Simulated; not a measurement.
The cell whose phonons are given is a generated cell of In2Ag: the first start was made by placing the elements on the sites of a structure type, and the end was not matched to a known phase here, so it may be hypothetical.

Phonons of a relaxed structure of In$_{2}$Ag by density-functional perturbation theory (low response-accuracy setting, no LO–TO term) at Γ and zone-boundary points with q components 0 or ½ of the primitive reciprocal vectors. Calculation: PBEsol (plane waves to 420 eV, PAW, scalar-relativistic). Γ-centred k-mesh 6×6×6, Fermi–Dirac smearing 0.05 eV. The values are rounded to 5 cm⁻¹; in metals and narrow-gap cells they move by 10 % and more with mesh and smearing.

```yaml
crystal:
  lattice:
    - [0.00000, 6.00678, 6.00678]
    - [6.00678, 0.00000, 6.00678]
    - [6.00678, 6.00678, 0.00000]
  atoms:
    - { symbol: In, position: [0.12500, 0.12500, 0.12500] }
    - { symbol: In, position: [0.62500, 0.12500, 0.12500] }
    - { symbol: In, position: [0.12500, 0.62500, 0.12500] }
    - { symbol: In, position: [0.12500, 0.12500, 0.62500] }
    - { symbol: Ag, position: [0.25000, 0.25000, 0.25000] }
    - { symbol: Ag, position: [0.00000, 0.00000, 0.00000] }
```

Space group Fd-3m (No. 227), AFLOW prototype A2B_cF24_227_c_a (C9, as in SiO2).

```
q                                                          wavenumbers (cm⁻¹; i marks imaginary)
-----------  -----------------------------------------------------------------------------------
Γ                                    30i (×2), 0 (×3), 25 (×3), 30 (×3), 135 (×3), 170, 210 (×3)
L (½, 0, 0)  15i (×2), 10i, 10 (×2), 15 (×2), 20, 25 (×2), 50, 105, 135 (×2), 190, 200, 210 (×2)
X (½, ½, 0)           20i (×2), 5i (×2), 10 (×2), 25 (×4), 80 (×2), 135 (×2), 195 (×2), 210 (×2)
```

Task: What do these wavenumbers say about the structure?

Result: Weak imaginary modes at Γ (30i cm⁻¹), L (½, 0, 0) (15i cm⁻¹) and X (½, ½, 0) (20i cm⁻¹); so soft a mode may come from the coarse k-mesh, and no lower structure confirms it here.

The calculation was run without spin polarisation.
